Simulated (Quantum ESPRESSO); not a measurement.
```
Al2MgS4
1.0
    1.85762     1.07249    12.96114
   -1.85762     1.07249    12.96114
    0.00000    -2.14499    12.96114
Mg Al S
1 2 4
Direct
  0.00000   0.00000   0.00000
  0.24200   0.24200   0.24200
  0.75800   0.75800   0.75800
  0.11622   0.11622   0.11622
  0.88378   0.88378   0.88378
  0.29781   0.29781   0.29781
  0.70219   0.70219   0.70219
```
The geometry is a computed Materials Project entry, not a measured one. It is Mg(AlS2)2 in R-3m; whether this form has been observed was not checked. Stability against distortions was not tested.

A lattice sum over point charges, one formal value an element (Mg +2, Al +3, S -2), with no Sternheimer factor, costs far less than a self-consistent run. Taken along the main axis of each site's self-consistent tensor, it gives:

| site | V along that axis, point charges (a.u.) |
|---|---|
| Al (atoms 2, 3) | -0.053 |
| S1 (atoms 4, 5) | -0.043 |
| S2 (atoms 6, 7) | 0.071 |

### Question
How do the values of the PAW reconstruction of the field gradient on a scalar-relativistic PBE ground state (a modified build of Quantum ESPRESSO, JTH datasets) compare?

### Answer
```csv
site,"Vzz, PAW (a.u.)",PAW over point charges
Al,-0.260,4.9
S1,-0.799,19
S2,0.831,12
```
  Cores are frozen. Against all-electron runs on small test molecules, this scheme's |Vzz| missed by −7 % on Al, −3 % on S.
